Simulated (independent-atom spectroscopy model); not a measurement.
Simulated ion backscattering from a thin film (Rutherford cross sections with L'Ecuyer screening, mean atomic weights, no energy loss or resonances); ideal resolution, and atoms about as light as the ion give no peak. Conditions: 0.3 MeV ¹H ions, scattering angle 170°.

Question: Which composition gives this spectrum?

```
energy (keV)  relative intensity
       260.2                40.6
       276.0               100.0
```

In this model the signal per atom, relative to the largest, is 0.406 for the peak at 260.2, 1.00 for the peak at 276.0.

A. TiSi₂
B. Ti₅Si
C. TiSi
D. Ti₃Si

Answer: C. Assignments: 260.2 Si, 276.0 Ti. Intensity over signal per atom gives Si 40.6/0.406 ≈ 100, Ti 100.0/1.00 ≈ 100, in the ratio 1 : 1.
